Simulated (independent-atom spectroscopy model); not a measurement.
X-ray fluorescence of Ce₃Th

Material: Ce₃Th, density 9.816 g/cm³ (from a DFT-relaxed cell). Calculated with the Sherman equation for a thick sample under monochromatic light: primary fluorescence only, ideal detector. Only a fixed set of main lines is modelled (Kα, Kβ; from Sc Lℓ, Lη, Lα, Lβ1-4,6,15, Lγ1-3; from Gd Mα and Mβ, which are rough), and Siegbahn partners within 80 eV are merged at their weighted mean. Lines under 1 keV or 0.3 % are left out.

Input settings:

```yaml
task: "xrf"
elements: ["Ce", "Th"]
counts: [3, 1]
density: 9.816   # g/cm^3
photon_energy: 59.54   # keV
incidence_angle: 45   # deg
take_off_angle: 45   # deg
```

Conditions: 59.54 keV photons, incidence 45°, take-off 45° from the surface.

```
energy (keV)  assignment  relative intensity  depth (μm)
       4.838    Ce Lα1,2                0.54         1.3
       5.263      Ce Lβ1                0.34         1.6
      12.968      Th Lα1                 2.7         6.7
      15.619   Th Lβ2,15                0.95          10
      15.641      Th Lβ4                0.45          10
      16.202      Th Lβ1                 3.0          11
      16.426      Th Lβ3                0.34         8.5
      18.980      Th Lγ1                0.71          12
      34.279      Ce Kα2                53.5          31
      34.720      Ce Kα1               100.0          31
      39.170      Ce Kβ3                12.2          38
      39.258      Ce Kβ1                23.7          38
      40.230      Ce Kβ2                 8.1          39
```

The depth is the 1/e sampling depth of each line in this geometry.
